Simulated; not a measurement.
## Ca2Nb2O6F — field gradients at the nuclei

The cell is an entry of the Crystallography Open Database (COD), its atoms then relaxed with PBE in this cell.

Space group Fd-3m:1 (No. 227); a = 10.4440 Å.

```csv
site,Wyckoff,site symmetry,x,y,z
Ca,16c,.-3m,0.6250,0.6250,0.1250
Nb,16d,.-3m,0.1250,0.1250,0.6250
O,48f,2.mm,0.2039,0.5000,0.0000
F,8a,-43m,0.5000,0.5000,0.0000
```

One atom of each set is listed; the run and its k-mesh use a cell of 22 atoms with edges of 7.39, 7.39, 7.39 Å.

Level of theory: DFT, PBE, plane waves and PAW, scalar-relativistic, 420 eV cutoff, Γ-centred 6×6×6 k-points, Fermi–Dirac smearing 0.05 eV.

Conventions: |V_zz| ≥ |V_yy| ≥ |V_xx|, η = (V_xx − V_yy)/V_zz, C_Q = eQV_zz/h.

43Ca: I = 7/2, Q = -40.80 mb; Nb-93: I = 9/2, Q = -320.0 mb; ¹⁷O: I = 5/2, Q = -25.58 mb. Quadrupole moments are those of Pyykkö's year-2017 table.

(1) Which values are expected at the nuclei?

Answers

(1) 

| site | atoms | first shell | V_xx, V_yy, V_zz (10²¹ V/m²) | η | C_Q (MHz) |
| --- | --- | --- | --- | --- | --- |
| Ca | 4 | 2 F at 2.26 Å, 6 O at 2.57 Å | 0.45, 0.45, -0.90 | 0.00 | 0.892 |
| Nb | 4 | 6 O at 2.02 Å | -4.64, -4.64, 9.27 | 0.00 | -71.8 |
| O | 12 | 2 Nb at 2.02 Å, angle 132°; also 2 Ca at 2.57 Å | -0.018, -0.66, 0.68 | 0.95 | -0.421 |
| F | 2 | 4 Ca at 2.26 Å | 0.00, 0.00, 0.00 | – | – |

An axis of threefold or higher order runs through Ca and Nb, so V_zz lies along it and η is zero. F sits on a cubic site, where every gradient vanishes.

F has no stable isotope with a ground-state quadrupole moment in the table, so no C_Q is given.

With no gap above 0.1 eV, as in a metal, the gradients can converge slowly in k. Without spin–orbit coupling (the program notes it for Nb) the gradients can shift by some per cent, and by up to a factor of two, as the program warns. Semilocal functionals can leave a metal where correlation in the d or f shell opens a gap in the real compound, and that would change the values at and beside Nb. Where η is near 1 the sign of V_zz means little.

The relaxation (4 steps) took 2.2 min of wall time (4.2 min of CPU time) and 0.99 GiB at its peak, on 2 threads of Intel Xeon Processor @ 2.50GHz (Skylake/Cascade Lake) (x86_64; 62 cores open to the job, memory cap 5.0 GiB, no GPU), a shared host with a load of 0.7 a core.
